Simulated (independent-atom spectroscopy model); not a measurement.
**X-ray reflectivity of InSb / Si**

Simulated: specular X-ray reflectivity by Parratt recursion with Névot-Croce roughness and Henke factors; no beam divergence or background; θ is the grazing angle of incidence, not 2θ. Photon energy 10000 eV; layers from the top.

```csv
layer,density (g/cm³),thickness (nm),roughness of its top (nm)
InSb,5.45,2.8,0.39
Si,2.33,substrate,0.41
```

(θ (°), log₁₀ R): (0.100, -0.03), (0.150, -0.05), (0.200, -0.65), (0.250, -1.09), (0.300, -1.36), (0.350, -1.58), (0.400, -1.76), (0.450, -1.92), (0.500, -2.08), (0.550, -2.23), (0.600, -2.37), (0.650, -2.52), (0.700, -2.67), (0.750, -2.82), (0.800, -2.98), (0.850, -3.14), (0.900, -3.32), (0.950, -3.50), (1.000, -3.69), (1.050, -3.90), (1.100, -4.12), (1.150, -4.35), (1.200, -4.59), (1.250, -4.80), (1.300, -4.95), (1.350, -5.00), (1.400, -4.99), (1.450, -4.95), (1.500, -4.91), (1.550, -4.89), (1.600, -4.88), (1.650, -4.89), (1.700, -4.91), (1.750, -4.94), (1.800, -4.99), (1.850, -5.06), (1.900, -5.13), (1.950, -5.21), (2.000, -5.31), (2.050, -5.42)

The reflectivity stays below one half from 0.2° on. Away from its ends the grid shows 1 minimum deeper than 0.02 in log₁₀ R, and log₁₀ R is -5.4 at 2.05°.
